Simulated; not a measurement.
## Convex hull of Cs–C

Level of theory: DFT PBE+D3(BJ), scalar-relativistic, plane waves, PAW. All cells share a 420 eV cutoff and Γ-centred k meshes spaced at most about 0.3 Å⁻¹ (about 0.25 or finer for metals, 2π included). No spin polarisation.

Energies over the elements count from the elements' standard structures at the same level, with no fitted energy shifts.

These are static total energies at zero pressure. The k mesh leaves some 4 meV/atom of noise in the energy of each metallic cell. In CsC2 P6/mmm, CsC8 P6/mmm, CsC16 P6/mmm an odd number of electrons in the primitive cell allows no gap without spin; a larger cell or a magnetic state could open one.

Database cells and invented structures were relaxed alike (other known phases may be missing); the table has the lowest at each composition. Compounds that the Crystallography Open Database lists and that weren't computed: CsC10. With those missing, distances from the hull are lower bounds, and a phase on this hull needn't be on the true one. Materials Project cells can be hypothetical. The lowest database cell of Cs (-0.002) lies slightly below the reference, and the hull starts from that value.

```
phase  lowest structure                                               reached from  V (Å³/atom)  ΔE_f (eV/atom)  above hull (eV/atom, at least)  gap on mesh (eV)
  CsC  P4/nmm (No. 129)                    sheets of the AlGe type stacked in turn         23.4           2.413                           2.437              0.00
 CsC2  P6/mmm (No. 191)  close-packed anion layers stacked AB, changed on relaxing         13.5           1.567                           1.599              0.00
 CsC8  P6/mmm (No. 191)                                   a Materials Project cell         14.2          -0.041                           0.000              0.00
CsC16  P6/mmm (No. 191)                        Cs between graphite sheets, stage 2         11.8          -0.007                           0.015              0.00
```

On the hull of the phases computed: CsC8.

CsC16 in this cell would release 15 meV/atom by parting into 47.1 % C + 52.9 % CsC8 (shares of atoms). CsC2 in this cell would release 1.60 eV/atom by parting into 25.0 % Cs + 75.0 % CsC8 (shares of atoms). CsC in this cell would release 2.44 eV/atom by parting into 43.8 % Cs + 56.2 % CsC8 (shares of atoms). Some structure types and database cells were kept out of the candidates from the start, so a known form may be missing.
